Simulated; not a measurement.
Polymorphs of La2CuO4, each relaxed with PBEsol (plane waves, PAW):

A: I4/mmm
a = b = 3.959 Å, c = 12.511 Å, α = β = γ = 90.00°

```
atom  site  symmetry       x       y       z
----  ----  --------  ------  ------  ------
La      4e       4mm  0.0000  0.0000  0.3517
Cu      2a     4/mmm  0.0000  0.0000  0.0000
O       4c      mmm.  0.0000  0.5000  0.0000
O       4d      -4m2  0.0000  0.5000  0.2500
```

B: Cmce
a = 5.2589 Å, b = 13.0187 Å, c = 5.4544 Å, α = 90.00°, β = 90.00°, γ = 90.00°

```json
[
 {"atom": "La", "site": "8f", "symmetry": "m..", "x": "0.0000", "y": "0.3613", "z": "0.0132"},
 {"atom": "Cu", "site": "4a", "symmetry": "2/m..", "x": "0.0000", "y": "0.0000", "z": "0.0000"},
 {"atom": "O", "site": "8e", "symmetry": ".2.", "x": "0.2500", "y": "0.0101", "z": "0.2500"},
 {"atom": "O", "site": "8f", "symmetry": "m..", "x": "0.0000", "y": "0.3142", "z": "0.4436"}
]
```

Question: Rank these by energy per atom at 0 K (lowest first), as PBEsol gives it.

Answer: A (+0 meV/atom), B (+41 meV/atom)

Standing as an ambient phase not checked: A; B. All cells were relaxed under the symmetry of their starts (and spin orders); stability against distortions was not tested throughout. Rows with no word on spin ran without spin polarisation. No Hubbard U is applied. Scalar-relativistic: spin–orbit coupling is off unless named, which matters more the heavier the elements.

Energies hold the estimated change up to a 700 eV cutoff; steps of a few meV lie near the error of the meshes.

Potentials: the later of the program's two PAW sets.
